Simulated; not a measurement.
Simulated. Plane-wave DFT: an element X is put into a periodic supercell of the crystal below and the atoms relax. X is one of the candidates, and is told by the neutral defect's formation energy over the elements (uncorrected), its moments where the run had spin, and its relaxed neighbours, eight at most.

```
cell
1.0
     4.8946    0.0000    0.0000
     0.0000    4.9427    0.0000
     0.0000    0.0000    9.7474
La Pb Sn
2 3 3
Direct
  0.0000 0.0000 0.2443
  0.0000 0.0000 0.7557
  0.5000 0.5000 0.2464
  0.5000 0.5000 0.7536
  0.0000 0.5000 0.5000
  0.0000 0.5000 0.0000
  0.5000 0.0000 0.5000
  0.5000 0.0000 0.0000
```

host atoms in supercell: 32
functional: PBE
wave cutoff: 420 eV
k mesh: 3, 3, 3
k shift: 0, 0, 0 mesh steps
gaussian smearing: 0.05 eV
start displacement: 0.05 angstrom
electrons started on: no chosen atoms
candidate elements: C, F, Mn, Cu, In, Bi
found formation energy: 0.933 eV
found largest move from host sites: 0.128 angstrom

```json
{"supercell vector": "A", "supercell times a (host cell vectors)": "0", "supercell times b (host cell vectors)": "-2", "supercell times c (host cell vectors)": "0"}
{"supercell vector": "B", "supercell times a (host cell vectors)": "0", "supercell times b (host cell vectors)": "-1", "supercell times c (host cell vectors)": "-1"}
{"supercell vector": "C", "supercell times a (host cell vectors)": "2", "supercell times b (host cell vectors)": "-1", "supercell times c (host cell vectors)": "0"}
```

```json
{"change element": "X", "change kind": "on Sn", "change place a (host cell vectors)": "0", "change place b (host cell vectors)": "-1.5", "change place c (host cell vectors)": "-1"}
```

```tsv
found neighbour element	found neighbour distance (angstrom)
Pb	3.305
Sn	3.312
Pb	3.326
Pb	3.342
Pb	3.344
Sn	3.354
Sn	3.372
Sn	3.404
```

Q: Which element is X?

A: Cu.

Caveats: one random start near the defect, so other minima are possible; the supercell is small.

Wall times: PBE single point (32 atoms), 21 s; PBE cell relaxation (8 atoms), 25 s; PBE relaxation (32 atoms), 6.8 min. They ran on 8 threads of AMD EPYC 7R13 (Zen 3). Launch command: `dft run input.yaml --threads 8 --pin off --max-ram 14336MiB --backend cpu --events-out ev --progress --plain --runs-dir out`. Each time covers all that its run computed. The machines were shared with other jobs. The program was a development build.
